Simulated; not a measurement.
The elements of this relaxed trial crystal are hidden behind letters.

```
lattice vectors (Å)
   2.9112    0.0000    0.0000
   0.0000    2.9112    0.0000
   0.0000    0.0000   12.7276
fractional positions
X 0.0000 0.5000 0.9211
X 0.5000 0.0000 0.0789
Z 0.5000 0.0000 0.7588
Z 0.0000 0.5000 0.5869
Z 0.5000 0.0000 0.4131
Z 0.0000 0.5000 0.2412
```

Computed with DFT PBE, scalar-relativistic, plane waves, PAW. Cutoff 420 eV, Γ-centred 10×10×4 mesh (6-atom cell), Gaussian smearing of 0.10 eV, no spin polarisation.

```
Space group                                : P4/nmm (No. 129)
Conventional cell                          : a = 2.911 Å, c = 12.728 Å
Volume per atom                            : 17.98 Å³
Density                                    : 5.12 g/cm³
Formation energy                           : +0.03 eV/atom
Gap on the 10×10×4 mesh of the 6-atom cell : 0 eV (a metal)
```

Energies are uncorrected and count from the elements' standard states at the same level.

**Question.** X is a p-block element of period 3 and Z is a p-block element of period 4. Which elements are they?

**Answer.** X = Al, Z = Ga, so the formula is AlGa2. Density times volume gives a mean mass of 5.12 × 17.98/1.6605 = 55.4 u per atom, and this set has 55.5 u. Among the elements that the hints allow, noble gases aside, only these give it. Al has 8 Al at 2.88–2.91 Å and 4 Ga at 2.92 Å; Ga on its first site has 8 Ga at 2.91–3.00 Å and 4 Al at 2.92 Å; Ga on its second site is surrounded by 12 Ga at 2.91–3.02 Å.

A structure relaxed within its symmetry needn't be a true minimum.

Of two of the runs behind this (PBE cell relaxation; inputs of 6 atoms), the shorter needed 12 s of wall time and the longer 40 s, on one thread of Intel Xeon Gold 6455B (Sapphire Rapids). Launch command: `dft run input.yaml --threads 1 --pin off --max-ram 2560MiB --backend cpu --events-out ev --progress --plain --runs-dir out`. The hosts were shared with other jobs. The program was a development build.
